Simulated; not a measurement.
## Is this Lu₃HgH₄ stable against decomposition?

All numbers below come from an electronic-structure code, DFT PBE, scalar-relativistic, plane waves, PAW. All cells share a 420 eV cutoff and Γ-centred k meshes spaced about 0.3 Å⁻¹ or finer (0.25 for metals, 2π included). No spin polarisation.

Formation energies are uncorrected and refer to the elements' standard structures at the same level (H₂ as a molecule). The references include crystalline Hg.

Temperature and zero-point effects are left out. The k mesh leaves some 4 meV/atom of noise in the energy of each metallic cell. Spin–orbit coupling, which can matter for Hg, is left out. With hydrogen, zero-point motion can shift formation energies by some tens of meV/atom.

The competitors are the elements and 3 reference phases of this chemical system (from databases or known types: LuH2, LuH3, LuHg), relaxed at the same level; other known phases may be missing.

The candidate was reached from: CsZn4P3 type (P4/mmm).

```cif
data_structure
_symmetry_space_group_name_H-M 'P4/mmm'
_symmetry_Int_Tables_number 123
_cell_length_a 3.5976
_cell_length_b 3.5976
_cell_length_c 8.5613
_cell_angle_alpha 90.000
_cell_angle_beta 90.000
_cell_angle_gamma 90.000
_cell_volume 110.81
loop_
_atom_site_label
_atom_site_type_symbol
_atom_site_symmetry_multiplicity
_atom_site_Wyckoff_symbol
_atom_site_fract_x
_atom_site_fract_y
_atom_site_fract_z
_atom_site_occupancy
Lu1 Lu 2 h 0.50000 0.50000 0.71375 1
Lu2 Lu 1 a 0.00000 0.00000 0.00000 1
Hg1 Hg 1 b 0.00000 0.00000 0.50000 1
H1 H 4 i 0.50000 0.00000 0.85620 1
```

Q: Is it stable, and against what?

A: Stable against them. Its formation energy is -0.621 eV/atom. The lowest competing mixture at this composition is this:

```csv
phase,space group,source,share of atoms,ΔE_f (eV/atom)
LuH2,Fm-3m (No. 225),COD,0.7500,-0.658
LuHg,Pm-3m (No. 221),Materials Project,0.2500,-0.450
```

The mixture lies at -0.606 eV/atom, and the candidate lies 15 meV/atom below it. So it is stable against the phases compared, though an unlisted phase or errors of the functional could undo that. Phonons aren't part of this comparison.
